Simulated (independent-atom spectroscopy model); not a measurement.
# Neutron scattering length density of Cu₆Sn₅

Material: Cu₆Sn₅, density 8.326 g/cm³ (from a DFT-relaxed cell). Computed from tabulated neutron scattering lengths and cross sections; absorption goes as the wavelength, and magnetic scattering is left out.

Input settings:

```yaml
task: "neutron"
elements: ["Cu", "Sn"]
counts: [6, 5]
density: 8.326   # g/cm^3
wavelength: 6.0   # A
hydrogen: "none present"
```

Wavelength 6 Å.

```
Scattering length density                                : 3.98 × 10⁻⁶ Å⁻²
Critical q                                               : 0.0142 Å⁻¹
Absorption coefficient                                   : 0.443 cm⁻¹
Incoherent coefficient                                   : 0.0175 cm⁻¹
N × coherent cross section (no crystal structure)        : 0.356 cm⁻¹
1/e length, absorption and incoherent                    : 21.7 mm
X-ray scattering length density at Cu Kα (rₑNΣf₁, Henke) : 59.8 × 10⁻⁶ Å⁻²
```
